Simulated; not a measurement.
B:
```
B
1.0
    2.43047     1.40323     4.15417
   -2.43047     1.40323     4.15417
    0.00000    -2.80647     4.15417
B
12
Direct
  0.01060   0.65357   0.01060
  0.98940   0.34643   0.98940
  0.01060   0.01060   0.65357
  0.98940   0.98940   0.34643
  0.65357   0.01060   0.01060
  0.34643   0.98940   0.98940
  0.22189   0.62942   0.22189
  0.77811   0.37058   0.77811
  0.22189   0.22189   0.62942
  0.77811   0.77811   0.37058
  0.62942   0.22189   0.22189
  0.37058   0.77811   0.77811
```

Relaxed with PBE+D3(BJ). Special points in fractions of this cell's reciprocal vectors: Γ (0.000, 0.000, 0.000); T (0.500, 0.500, 0.500); H2 (0.757, 0.243, 0.500); H0 (0.500, -0.243, 0.243); L (0.500, 0.000, 0.000); S0 (0.371, -0.371, 0.000); S2 (0.629, 0.000, 0.371); F (0.500, 0.000, 0.500).

Q: List the band energies nearest the valence-band maximum at these points for plane-wave PAW PBE+D3(BJ).

A: In eV from the valence-band maximum; about four levels below and three above (degenerate sets whole), none deeper than 8.9 eV; points with the same levels are listed once.

```json
[
 {"k": "Γ", "below": "-1.52 -0.91 -0.91 -0.37", "above": "1.38 4.57 4.57"},
 {"k": "T", "below": "-3.13 -1.99 -1.99 0.00", "above": "2.49 2.74 2.74"},
 {"k": "H2", "below": "-2.55 -2.36 -1.99 -1.84", "above": "1.64 2.61 3.03"},
 {"k": "L", "below": "-2.85 -2.00 -1.78 -0.65", "above": "1.88 3.19 3.57"},
 {"k": "S0", "below": "-2.84 -2.45 -2.10 -1.78", "above": "1.78 2.13 3.08"},
 {"k": "F", "below": "-3.09 -2.68 -2.19 -1.99", "above": "1.39 2.59 2.81"}
]
```

Space group R-3m (α-B12). The cell was relaxed with PBE+D3(BJ) under the symmetry of its start.

Potentials: the later of the program's two PAW sets.
